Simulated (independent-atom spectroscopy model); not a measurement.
X-ray reflectivity of LiNbO₃ / NbN / WS₂ / InP

Calculated: specular X-ray reflectivity by Parratt recursion with Névot-Croce roughness and Henke factors; no beam divergence or background; θ is the grazing angle of incidence, not 2θ. Photon energy 17479.3 eV; layers from the top.

```
 layer  density (g/cm³)  thickness (nm)  roughness of its top (nm)
LiNbO₃             4.57            27.3                       0.71
   NbN             7.72            14.2                       0.91
   WS₂              7.2            1.94                       0.53
   InP             4.81       substrate                       0.19
```

```csv
θ (°),log₁₀ R
0.06,0.00
0.07,-0.01
0.08,-0.01
0.09,-0.01
0.1,-0.01
0.11,-0.01
0.12,-0.02
0.13,-0.03
0.14,-0.08
0.15,-0.27
0.16,-0.11
0.17,-0.28
0.18,-0.70
0.19,-0.64
0.2,-1.02
0.21,-2.05
0.22,-1.71
0.23,-2.08
0.24,-2.59
0.25,-1.63
0.26,-1.50
0.27,-1.81
0.28,-2.84
0.29,-2.93
0.3,-2.45
0.31,-2.73
0.32,-2.98
0.33,-2.47
0.34,-2.35
0.35,-2.65
0.36,-3.74
0.37,-3.07
0.38,-2.64
0.39,-2.68
0.4,-3.14
0.41,-3.91
0.42,-3.44
0.43,-3.38
0.44,-4.04
0.45,-4.06
```

The reflectivity stays below one half from 0.18° on. Away from its ends the grid shows 8 minima deeper than 0.02 in log₁₀ R, and log₁₀ R is -4.1 at 0.45°.
